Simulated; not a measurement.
RuS$_{2}$ in space group Pa-3 (No. 205; Ru on 4a, S on 8c) under volume change, plane-wave PAW r²SCAN, shape and atoms relaxed at each volume.

```
V (Å³/atom)  E − E(relaxed) (meV/atom)     P (GPa)  gap on the k-mesh (eV)
-----------  -------------------------  ----------  ----------------------
13.547                            82.8       21.70                    0.85
13.993                      (withheld)  (withheld)              (withheld)
14.440                             8.1        6.00                    0.89
14.886                             0.0        0.00                    0.90
15.333                             7.2       -5.03                    0.90
15.780                      (withheld)  (withheld)              (withheld)
16.226                            58.0      -12.73                    0.94
```

### Question
What belongs in the gaps?

### Answer

- 15.780, E − E(relaxed) (meV/atom): 27.3
- 15.780, P (GPa): -9.23
- 15.780, gap on the k-mesh (eV): 0.91
- 13.993, E − E(relaxed) (meV/atom): 34.5
- 13.993, P (GPa): 13.16
- 13.993, gap on the k-mesh (eV): 0.87

### Question
What does a third-order Birch–Murnaghan fit give for V₀, B₀ and B′?

### Answer
V₀ = 14.89 Å³/atom, B₀ = 183 GPa, B′ = 4.9.

### Question
How does the gap respond to pressure on average over the seven volumes?

### Answer
A straight line through all seven gaps has dE_g/d ln V ≈ 0.4 eV, so roughly dE_g/dP = −(dE_g/d ln V)/B₀ ≈ -2.3 meV/GPa (for the gap sampled on this mesh).

The cell was relaxed with r²SCAN under the symmetry of its start; phonons on a q-mesh show no instability. No spin polarisation was allowed. Scalar-relativistic: spin–orbit coupling is off unless named, which matters more the heavier the elements.

Potentials: the later of the program's two PAW sets.
